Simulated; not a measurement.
CsCl:
```
CsCl
1.0
    4.06859     0.00000     0.00000
    0.00000     4.06859     0.00000
    0.00000     0.00000     4.06859
Cs Cl
1 1
Direct
  0.00000   0.00000   0.00000
  0.50000   0.50000   0.50000
```

Relaxed with PBEsol. Special points in fractions of this cell's reciprocal vectors: Γ (0.000, 0.000, 0.000); X (0.000, 0.500, 0.000); M (0.500, 0.500, 0.000); R (0.500, 0.500, 0.500).

List the band energies nearest the valence-band maximum at these points for plane-wave PAW PBEsol.

In eV from the valence-band maximum; about four levels below and three above (degenerate sets whole), none deeper than 8.9 eV; points with the same levels are listed once.

```json
[
 {"k": "Γ", "below": "-5.75 -5.75 -5.75 0.00 0.00 0.00", "above": "5.23 5.23 5.24"},
 {"k": "X", "below": "-5.58 -5.58 -1.29 -0.28 -0.28", "above": "6.33 7.69 8.78"},
 {"k": "M", "below": "-5.47 -0.44 -0.44 -0.09", "above": "5.85 5.92 7.93 7.93"},
 {"k": "R", "below": "-6.34 -6.34 -6.34 -1.23 -1.23 -1.23", "above": "8.60 8.60 8.60"}
]
```

Space group Pm-3m (CsCl type). Symmetry was held in the PBEsol relaxation. Scalar-relativistic: spin–orbit coupling is off unless named, which matters more the heavier the elements.

Potentials: the earlier of the program's two PAW sets. The files were generated under PBE; for other functionals the program regenerates the frozen cores, and for LDA and PBEsol the local potential too.
